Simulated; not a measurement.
Sn2Au (cubic Laves (MgCu2 type)), relaxed with PBEsol (plane waves, PAW): a = 8.4433 Å, b = 8.4433 Å, c = 8.4433 Å, α = 90.00°, β = 90.00°, γ = 90.00°.

```
Property              Result
--------------------  ------
ΔH_f (eV/atom)          0.45
B₀ by P(V) fit (GPa)    59.6
```

Q: The same phase is relaxed and computed with PBE in the same code. What are the cell and these values now?

A: a = 8.6241 Å, b = 8.6241 Å, c = 8.6241 Å, α = 90.00°, β = 90.00°, γ = 90.00°.

ΔH_f (eV/atom): 0.40
B₀ by P(V) fit (GPa): 48.3

Constructed cells (a structure type filled with these elements, in neither database checked): Sn2Au, cubic Laves (MgCu2 type). Unstable at this level: Sn2Au, cubic Laves (MgCu2 type) with PBEsol. All cells were relaxed under the symmetry of their starts (and spin orders); stability against distortions was not tested throughout. Spin–orbit coupling is left out wherever it is not named.

Potentials: the earlier of the program's two PAW sets. The files were generated under PBE; for other functionals the program regenerates the frozen cores, and for LDA and PBEsol the local potential too.

The program is a plane-wave DFT code.

Formation energies count from the lowest solids of the elements computed at the same level, not from gases.
